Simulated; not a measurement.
# Formation energy of AcMnSi (BaPtSb-type structure)

Method: PBEsol, scalar-relativistic; collinear spin; PAW, 600 eV, 8×8×8 k-mesh, Gaussian smearing of 0.05 eV. The datasets are the program's generated set soft_2.

The cell came from substitution into a structure type; whether the compound takes it is for experiment to say.

Symmetry: P-6m2, No. 187, hexagonal system. Conventional cell: a = 4.299 Å, b = 4.299 Å, c = 4.438 Å, α = 90.00°, β = 90.00°, γ = 120.00°. Around Ac (site symmetry -6m2) lie 6 Si at 3.33 Å and 6 Mn at 3.33 Å. Mn (site symmetry -6m2) has 3 Si at 2.48 Å as nearest neighbours. Si (site symmetry -6m2) has 3 Mn at 2.48 Å as nearest neighbours. (Shells end 15 % past the nearest neighbour.)

The elements were computed in their standard states with the same datasets, cutoff and functional (metals past bismuth relaxed, though not below 94.5 % of their measured volumes, the rest of the way estimated from pressure and bulk modulus). The compound's run is ferromagnetic, with site spin moments Mn 3.31 μB. Absolute energies hang on the potentials; compare differences alone.

Energy of the relaxed cell (3 atoms, smearing extrapolated to zero): -20349.255 eV. Elements, in eV/atom: Ac -15858.377, Mn -3868.826, Si -621.493.

**Question.** What is the formation energy?

**Answer.** [-20349.255 − (1 × -15858.377 + 1 × -3868.826 + 1 × -621.493)] / 3 = -0.19 eV/atom, or -18 kJ per mole of atoms.

The value is for 0 K, without zero-point energy. A negative value shows stability against the elements alone, not against other compounds or structures.

These numbers lack spin–orbit coupling. The run wasn't fully tested for a lower electronic state. Site moments are of spin, integrated over atomic spheres. No antiparallel order was tried.

Cost: the run behind this (3 atoms in its input, 2 SCF iterations) needed 91 s of wall time on 4 threads (processor not recorded). Launch command: `dft run input.yaml --threads 4 --pin off --max-ram 4096MiB --backend cpu --events-out ev --progress --plain --runs-dir out`. The program was a development build.
